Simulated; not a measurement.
MoP (WC type, space group P-6m2)

```xyz
2
Lattice="3.2408 0.0000 0.0000 -1.6204 2.8066 0.0000 0.0000 0.0000 3.1954" Properties=species:S:1:pos:R:3 pbc="T T T"
Mo     3.2408     0.0000     0.0000
P      1.6204     0.9355     1.5977
```

A phonon eigenvector at Γ is frozen into this cell: atom i moves by Q times the vector below, so Q is the largest atomic displacement, in Å. The cell is held.

```json
[
 {"atom": "Mo1", "x": "0.000", "y": "0.000", "z": "0.323"},
 {"atom": "P2", "x": "0.000", "y": "0.000", "z": "-1.000"}
]
```

Level of theory: PBE (plane waves to 420 eV, PAW, scalar-relativistic). k mesh 16×16×15 (Γ-centred), Fermi-Dirac smearing 0.05 eV. Energies are smeared free energies. With partly filled bands, energies and forces of such displacements shift with the k mesh and the smearing. MoP is run without spin polarisation. MoP was relaxed with its symmetry unable to fall. The zero of ΔE is the undisplaced structure.

**Question.** Give the computed ΔE (meV/cell) at Q (Å) = -0.150, -0.120, -0.090, -0.060, 0.060, 0.090.

**Answer.** 
| Q (Å) | ΔE (meV/cell) |
|---|---|
| -0.150 | 254 |
| -0.120 | 164 |
| -0.090 | 93 |
| -0.060 | 41 |
| 0.060 | 41 |
| 0.090 | 93 |

(For displaced atoms, the force is minus the slope of the energy, and its curvature is a force constant, which sets phonon frequencies.)
